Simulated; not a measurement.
A starting guess for BeS:

```yaml
crystal:
  lattice:
    - [0.00000, 2.27928, 2.27928]
    - [2.27928, 0.00000, 2.27928]
    - [2.27928, 2.27928, 0.00000]
  atoms:
    - { symbol: S, position: [0.00000, 0.00000, 0.00000] }
    - { symbol: Be, position: [0.50000, 0.50000, 0.50000] }
```

### Question
What pressure does the unnamed program at the PBE level (PAW) find here?

### Answer
5.4 GPa.

### Question
Cell and atoms are relaxed under the start's symmetry. What changes?

### Answer
The volume grows by 4.7 % and the energy changes by -9 meV/atom; space group Fm-3m. Structure at the end of this first relaxation, on a 9×9×9 k-mesh:
```yaml
crystal:
  lattice:
    - [0.00000, 2.31459, 2.31459]
    - [2.31459, 0.00000, 2.31459]
    - [2.31459, 2.31459, 0.00000]
  atoms:
    - { symbol: S, position: [0.00000, 0.00000, 0.00000] }
    - { symbol: Be, position: [0.50000, 0.50000, 0.50000] }
```

The start of the workflow was typed in or built on a structure type; neither database checked (COD, Materials Project) lists it. COD files the formula under space group No. 216, so this cell is another polymorph or a model. Its standing as an ambient phase is unchecked. Symmetry was held in the PBE relaxation; whether a distortion lowers the energy is not shown.

Potentials: the earlier of the program's two PAW sets.
